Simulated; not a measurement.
## Fields on a plane of TiPbO3 (cubic perovskite)

```
TiPbO3
1.0
    3.91924     0.00000     0.00000
    0.00000     3.91924     0.00000
    0.00000     0.00000     3.91924
Pb Ti O
1 1 3
Direct
  0.00000   0.00000   0.00000
  0.50000   0.50000   0.50000
  0.00000   0.50000   0.50000
  0.50000   0.50000   0.00000
  0.50000   0.00000   0.50000
```

The slice is a {210} plane (indices of the conventional cell) through the point (0.000, 0.500, 0.500) (fractional), spanned by u = [100] and v = [021] in vectors of this cell: u (3.92 Å) and v (8.76 Å, at 90° to u). It covers one period; positions are fractions (u, v).

Atoms on it: Ti at (0.50, 0.00); O at (0.00, 0.00); O at (0.50, 0.50). Other atoms lie within 1 Å of the plane.

Method: PBEsol (plane waves to 420 eV, PAW, scalar-relativistic). k mesh 9×9×9. Inside the PAW spheres the values are not all-electron values, and peaks at nuclei hang on which shells count as valence. Spin-orbit coupling is left out, though Pb is heavy. This is a high-temperature form of TiPbO3. TiPbO3 is run without spin polarisation. TiPbO3 was relaxed with its symmetry unable to fall.

```
|999944447777444499|
|886611001111001166|
|000000225555220000|
|222200337777330022|
|554411116666111144|
|555522001111002255|
|554422000000002244|
|222200337777330022|
|000022999999992200|
|00004499xxxx994400|
|000022999999992200|
|222200337777330022|
|554422000000002244|
|555522001111002255|
|554411116666111144|
|222200337777330022|
|000000225555220000|
|886611001111001166|
|999944447777444499|
|xx994477xxxx774499|
```
Scale: ten equal steps from 0.02 (start of '0') to 0.83 (end of '9'), in the order '0123456789'. Values: electron localisation function (ELF). The map has 9 points along u (two characters each, u = 0 at the left) and 20 along v (v = 0 in the bottom row). Points within 0.4 Å of a nucleus are blanked (x), as the pseudised field means little there.

```
|886644558888554466|
|443322224444222233|
|221111223333221111|
|332222334444332222|
|554422223333222244|
|555533111111113355|
|554422111111112244|
|332222334444332222|
|001122557777552211|
|000022669999662200|
|001122557777552211|
|332222334444332222|
|554422111111112244|
|555533111111113355|
|554422223333222244|
|332222334444332222|
|221111223333221111|
|443322224444222233|
|886644558888554466|
|998855779999775588|
```
Scale: ten equal steps from -1.32 (start of '0') to 0.98 (end of '9'), in the order '0123456789'. Values: log₁₀ of the valence density in e/Å³. The map has 9 points along u (two characters each, u = 0 at the left) and 20 along v (v = 0 in the bottom row). The scale is logarithmic, as a density can span decades between atoms and voids.

| Quantity | Result |
|---|---|
| Element round which the density of the highest valence band (whole band, smooth part) is largest on this plane | O |
| Element round which the density of the lowest conduction band (whole band as if filled, smooth part) is largest on this plane | Ti |
